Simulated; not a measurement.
The relaxed structure here is a generated cell of WS2: the first start was made by placing the elements on the sites of a structure type, and the end was not matched to a known phase here, so it may be hypothetical. Known forms of WS2 include space group No. 194.

A relaxed structure of WS2. Calculation: PBEsol (plane waves to 420 eV, PAW, scalar-relativistic).

```cif
data_S6W3
_chemical_formula_sum 'S6 W3'
_space_group_name_H-M_alt 'P 1'
_space_group_IT_number 1
_cell_length_a 6.30406
_cell_length_b 6.30406
_cell_length_c 4.19192
_cell_angle_alpha 90.000
_cell_angle_beta 90.000
_cell_angle_gamma 120.000
loop_
_space_group_symop_operation_xyz
  'x, y, z'
loop_
_atom_site_label
_atom_site_type_symbol
_atom_site_fract_x
_atom_site_fract_y
_atom_site_fract_z
_atom_site_occupancy
S1 S 0.26973 0.00000 0.00000 1
S2 S 0.00000 0.26973 0.00000 1
S3 S 0.73027 0.73027 0.00000 1
S4 S 0.62249 0.00000 0.50000 1
S5 S 0.00000 0.62249 0.50000 1
S6 S 0.37751 0.37751 0.50000 1
W1 W 0.00000 0.00000 0.50000 1
W2 W 0.33333 0.66667 0.78624 1
W3 W 0.66667 0.33333 0.21376 1
```

### Question
Determine the symmetry and give the standard cell with its independent sites.

### Answer
Space group P321 (No. 150); a = 6.3041 Å, b = 6.3041 Å, c = 4.1919 Å, α = 90.00°, β = 90.00°, γ = 120.00°

```
atom  site  symmetry       x       y       z
----  ----  --------  ------  ------  ------
S       3e       .2.  0.0000  0.2697  0.0000
S       3f       .2.  0.3775  0.3775  0.5000
W       1b       32.  0.0000  0.0000  0.5000
W       2d       3..  0.6667  0.3333  0.2138
```

This is the AFLOW prototype A2B_hP9_150_ef_bd (C22, named after an early description of Fe2P; the accepted structure of Fe2P has a different space group).

### Question
Give the shortest distances between elements (the closest pairs, up to four, under 3.6 Å).

### Answer
S–W 2.31 Å; S–S 2.95 Å.

```yaml
volume_per_atom: 16.03 Å³
band_gap: zero (metallic)
Density of states at the Fermi level: about 0.38 states/eV/atom (0.05 eV Fermi–Dirac broadening, 9×9×11 k-mesh)
```

No spin polarisation in the result.

The run could not lose the symmetry of its start; a randomly shaken copy of 9 atoms returns to this structure.
